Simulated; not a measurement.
Is this WS2F stable against decomposition?

The calculation used DFT PBE, scalar-relativistic, plane waves, PAW. All cells share a 420 eV cutoff and Γ-centred k meshes spaced about 0.3 Å⁻¹ or finer (0.25 for metals, 2π included). No spin polarisation.

Energies over the elements count from the elements' standard structures at the same level (F₂ as a molecule), with no fitted energy shifts.

These are static total energies at zero pressure. Weakly bound directions are ill-defined at this level, which has no dispersion term (WS2F Cmcm, WF6 Pnma, WS2 P6_3/mmc). Spin–orbit coupling, which can matter for W, is left out. A magnetic state wasn't ruled out in cells without spin, among them WS2F Cmcm. The reference form of S is held partly by dispersion forces, which this level lacks.

The competitors are the elements and 6 reference phases of this chemical system (from databases or known types: SF6, WF2, WF4, WF6, WS, WS2), relaxed at the same level; some compounds that the part of the Crystallography Open Database at hand lists (WSF4) aren't among them, so the margin is a lower bound.

The candidate was reached from: EuIn2Au type (Cmcm).

```yaml
crystal:
  lattice:
    - [1.53259, -7.42495, 0.00000]
    - [1.53259, 7.42495, 0.00000]
    - [0.00000, 0.00000, 10.38391]
  atoms:
    - { symbol: W, position: [0.41713, 0.58287, 0.75000] }
    - { symbol: W, position: [0.58287, 0.41713, 0.25000] }
    - { symbol: S, position: [0.86726, 0.13274, 0.59469] }
    - { symbol: S, position: [0.13274, 0.86726, 0.40531] }
    - { symbol: S, position: [0.86726, 0.13274, 0.90531] }
    - { symbol: S, position: [0.13274, 0.86726, 0.09469] }
    - { symbol: F, position: [0.54142, 0.45858, 0.75000] }
    - { symbol: F, position: [0.45858, 0.54142, 0.25000] }
```

Q: Into what would it decompose?

A: Its formation energy is -1.029 eV/atom. The lowest competing mixture at this composition is this:

```csv
phase,space group,source,share of atoms,ΔE_f (eV/atom)
S,-,element,0.0833,-0.0011
WF6,Pnma (No. 62),Materials Project,0.2917,-2.724
WS2,P6_3/mmc (No. 194),Materials Project,0.6250,-0.833
```

The lowest database cell of S (-0.0011) lies slightly below the reference, hence the non-zero entry.

The mixture lies at -1.315 eV/atom, and the candidate lies at least 0.29 eV/atom above it. The candidate matches no cell in the subsets of the Crystallography Open Database and the Materials Project at hand. The margin is far too high for a likely synthesis.
